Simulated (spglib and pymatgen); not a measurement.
Simulated powder pattern, Cu Kα, λ = 1.54184 Å (kinematic, ideal powder, no thermal factors, no anomalous dispersion; the 14 strongest lines at most, above 1 %, up to 2θ = 90°):

```csv
2θ (°),I/Imax (%)
27.58,37
28.52,100
28.66,82
29.14,44
29.87,27
30.68,15
33.62,14
47.19,38
47.78,99
48.77,20
50.39,15
56.59,13
56.67,67
89.10,16
```

**Question.** Which structure gives this pattern?
A) ZnS, R3m, hexagonal axes (No. 160), a = b = 3.8080 Å, c = 37.3729 Å, α = β = 90.00°, γ = 120.00°
B) ZnS, P3m1 (No. 156), a = b = 3.8069 Å, c = 49.8389 Å, α = β = 90.00°, γ = 120.00°
C) ZnS, R3m, hexagonal axes (No. 160), a = b = 3.8079 Å, c = 46.7118 Å, α = β = 90.00°, γ = 120.00°
D) ZnS, R3m, hexagonal axes (No. 160), a = b = 3.8061 Å, c = 28.0558 Å, α = β = 90.00°, γ = 120.00°

**Answer.** B, ZnS, P3m1 (No. 156), a = b = 3.8069 Å, c = 49.8389 Å, α = β = 90.00°, γ = 120.00°

Other candidates: ZnS, DFT-relaxed, Materials Project mp-555763; ZnS, DFT-relaxed, Materials Project mp-555410; ZnS, DFT-relaxed, Materials Project mp-13456.

The structure is the DFT-relaxed one (GGA, GGA+U or r2SCAN) of Materials Project entry mp-556950. (spglib and pymatgen; tolerance 0.01 Å.)
